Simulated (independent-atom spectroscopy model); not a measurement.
# Ion backscattering of MnCo₅O₁₂

Material: MnCo₅O₁₂, density 4.514 g/cm³ (from a DFT-relaxed cell). Calculated for a thin film: kinematic factor at the mean atomic weight, Rutherford cross section in the laboratory frame with L'Ecuyer screening, area = atoms × cross section. Energy loss, isotope splitting and nuclear resonances are left out, resolution is ideal, and atoms about as light as the ion give no peak.

Input settings:

```yaml
task: "rbs"
elements: ["Mn", "Co", "O"]
counts: [1, 5, 12]
density: 4.514   # g/cm^3
ion: "He"
ion_energy: 2.0   # MeV
scattering_angle: 120   # deg
```

Conditions: 2 MeV ⁴He ions, scattering angle 120°.

```
energy (keV)  assignment  relative intensity  kinematic factor  cross section (b/sr)
         927           O                19.7            0.4635                 0.137
        1607          Mn                17.1            0.8033                  1.43
        1631          Co               100.0            0.8154                  1.66
```
